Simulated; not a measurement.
# HfSiSe: reading a single point

```
Hf Si Se
1.0
     3.68152    0.00000    0.00000
     0.00000    3.68152    0.00000
     0.00000    0.00000    8.43808
Hf Si Se
2 2 2
Direct
  0.00000 0.50000 0.25900
  0.50000 0.00000 0.74100
  0.00000 0.00000 0.00000
  0.50000 0.50000 0.00000
  0.00000 0.50000 0.61500
  0.50000 0.00000 0.38500
```

Single point with PBE, no spin polarisation. Cutoff 420 eV, PAW datasets, 9×9×4 Γ-centred k mesh, fermi-dirac filling (width 0.1 eV).

- At the Fermi level: It is a metal, with about 0.42 states/eV a cell as the mean within 0.25 eV of the Fermi level, mostly Hf d (59 %) and Si p (21 %).
- Forces: The largest is on Hf2 (and as large on other atoms): 0.48 eV/Å, components (0.00, 0.00, 0.48). It makes 112° with the line to a nearest neighbour, Se5 at 2.81 Å.
- Stress: The pressure is -5.5 GPa (compression positive), so with the atoms held at these fractions the cell would first shrink. The principal stresses -6.2, -5.1, -5.1 GPa differ, so its shape would change too.
- Formation energy: -0.97 eV an atom against the elements' usual phases (free molecules for gases, crystals otherwise, with no correction for O₂ or N₂), so it is bound against them; other compounds may still compete. Relaxing would lower it.
- Charges: Bader charges in e: Hf +1.67, Si -0.63, Se -1.04. In the mean Hf gives up most and Se takes most.

Origin: a database entry at a rescaled volume.

Timing: the run behind this (6 atoms in its input) needed 66 s (wall time) on one thread (processor not recorded). The program was a development build.
